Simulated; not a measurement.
A: ZnSe (zinc blende), a = b = c = 5.6656 Å, α = β = γ = 90.00°
B: hypothetical BiB (zinc blende), a = b = c = 5.491 Å, α = β = γ = 90.00°
C: LiH (rock salt), a = b = c = 4.0054 Å, α = β = γ = 90.00°
D: W (bcc, W type), a = b = c = 3.169 Å, α = β = γ = 90.00°
E: ZrO$_{2}$ (fluorite), a = b = c = 5.0893 Å, α = β = γ = 90.00°

Scan: energy over volume and axial ratio (atoms clamped). One method and one kind of scan serve all of them; meshes and ranges differ. All were relaxed with their symmetry unable to fall. BiB was placed on the zincblende prototype; in this space group it isn't among the measured cells at hand, so it is a hypothetical phase, unless it forms under other conditions. Spin-orbit coupling is left out. This is a high-temperature form of ZrO2. W is run without spin polarisation. ZrO2 is run without spin polarisation.

**Question.** Rank these by shear modulus C′ = (C11 − C12)/2 (fitted) (lowest first), as r2SCAN (plane waves to 500 eV, PAW, scalar-relativistic) gives it.

**Answer.** A (19 GPa), C (35 GPa), B (50 GPa), D (170 GPa), E (230 GPa)

(Under strain, the slope of the energy per volume gives the stress and its curvature an elastic modulus.)
